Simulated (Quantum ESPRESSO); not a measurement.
**Electric field gradients in CaHI (changed cell)**

```xyz
6
Lattice="4.0435 0.0000 0.0000 0.0000 4.0435 0.0000 0.0000 0.0000 9.2497" Properties=species:S:1:pos:R:3 pbc="T T T"
Ca     0.0000     2.0217     1.1975
Ca     2.0217     0.0000     8.0522
H      2.0217     2.0217     0.0000
H      0.0000     0.0000     0.0000
I      0.0000     2.0217     6.4662
I      2.0217     0.0000     2.7835
```
The cell was made here from a computed Materials Project entry: strained by -1 % along the unique axis and by +0.5 % across it, atoms relaxed (PBE without dispersion, pw.x of a modified build of Quantum ESPRESSO, symmetry kept). The parent is CaHI in P4/nmm; whether this form has been observed was not checked. Stability against distortions was not tested. The layers lie 3.7 Å apart; this gap hangs on dispersion, and neither it nor the stacking was checked against the measured crystal.

Computed: field gradients by PBE PAW (JTH datasets; density from pw.x of Quantum ESPRESSO, gradients reconstructed from it by a script), 30 Ha, k-mesh 6×6×3 through Γ.

```tsv
site	site symmetry	Vzz (a.u.)	η_Q	∣C_Q∣ (MHz)
Ca (atoms 1, 2)	4mm	0.152	0.00	1.46 (⁴³Ca)
H (atoms 3, 4)	-4m2	under 0.02	–	under 0.013 (²H)
I (atoms 5, 6)	4mm	-0.175	0.00	28.7 (¹²⁷I)
```

Quadrupole moments taken as inputs (sizes, barn, from the tables of PySCF and pymatgen): ⁴³Ca 0.0408, ²H 0.00286, ¹²⁷I 0.696.

Principal values are ordered |Vxx| ≤ |Vyy| ≤ |Vzz|, η = (Vxx − Vyy)/Vzz, and C_Q = eQVzz/h is given by its size. Cores are frozen. Ca, I had no test against all-electron runs. Spin–orbit coupling is left out, a limit on I. The structure is static (0 K, no zero-point motion).
